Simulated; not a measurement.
Task: Ag2S (anti-fluorite, space group No. 225) is relaxed with the unnamed program at the PBEsol level (PAW). What lattice parameters of the conventional cell result?

Result: a = 6.090 Å.

Task: Is it a metal or does it have a gap at this level?

Result: No gap at this level.

Space group Fm-3m (anti-fluorite). The workflow started from a Materials Project entry (that database holds measured and hypothetical structures alike); the Crystallography Open Database copy checked does not list it. COD files the formula under space group No. 4, 14. Its standing as an ambient phase is unchecked. Symmetry was held in the PBEsol relaxation; its stability against distortions is not shown here. The run is not spin-polarised. A small band overlap can be real or an error of a semilocal functional. Scalar-relativistic: spin–orbit coupling is off unless named, which matters more the heavier the elements.

Potentials: the later of the program's two PAW sets.
